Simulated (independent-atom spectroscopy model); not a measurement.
**SnI₂: electron backscattering and penetration**

Material: SnI₂, density 5.118 g/cm³ (from a DFT-relaxed cell). Simulated by single-scattering Monte Carlo in a thick homogeneous target (6000 tracks per energy, so values carry statistical noise): Dirac partial-wave elastic cross sections of free atoms and continuous slowing down by the Joy-Luo formula, without straggling or secondary electrons. Tracks are followed down to 3 % of the beam energy or 100 eV, whichever is larger.

Input settings:

```yaml
task: "sem"
elements: ["Sn", "I"]
counts: [1, 2]
density: 5.118   # g/cm^3
beam_energy: [3, 20, 50]   # keV
tilt: 30   # deg
```

Beam tilt 30° from the normal.

```csv
beam (keV),backscatter coefficient,mean exit energy / beam energy,depth holding 99 % of tracks (nm),median deposition depth (nm),radius holding 90 % of exits (nm)
3,0.44,0.74,100,29,52
20,0.46,0.76,1900,530,1000
50,0.46,0.77,8100,2400,4500
```

Run: 2.6 s of CPU time on 1 thread of Intel(R) Xeon(R) Processor @ 2.60GHz (shared host), peak memory 0.87 GiB.
